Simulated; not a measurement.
Consider the following.

PrSi$_{2}$Pt$_{2}$:
```yaml
crystal:
  lattice:
    - [-2.12741, 2.12741, 4.93588]
    - [2.12741, -2.12741, 4.93588]
    - [2.12741, 2.12741, -4.93588]
  atoms:
    - { symbol: Si, position: [0.37739, 0.37739, 0.00000] }
    - { symbol: Si, position: [0.62261, 0.62261, 0.00000] }
    - { symbol: Pr, position: [0.00000, 0.00000, 0.00000], spin: 2.3 }
    - { symbol: Pt, position: [0.75000, 0.25000, 0.50000] }
    - { symbol: Pt, position: [0.25000, 0.75000, 0.50000] }
```

This is the r²SCAN-relaxed structure.

All from the unnamed program at the r²SCAN level (PAW), unless another level is named. Predict the electronic character.

metallic (no gap).

What about the density of states at the Fermi level?

0.58 states/eV per atom (mean over ±0.08 eV).

Space group I4/mmm. The workflow started from an entry of the Crystallography Open Database (COD). Its standing as an ambient phase is unchecked. Symmetry was held in the r²SCAN relaxation; whether a distortion lowers the energy is not shown. Magnetic state: ferromagnetic, the only order run, not a proven ground state. Caveat: open 4f shells can settle in a state that is not the lowest. Other orbital occupations within this spin state were not tried. No Hubbard U is applied. Scalar-relativistic: spin–orbit coupling is off unless named, which matters more the heavier the elements.

Potentials: the later of the program's two PAW sets.
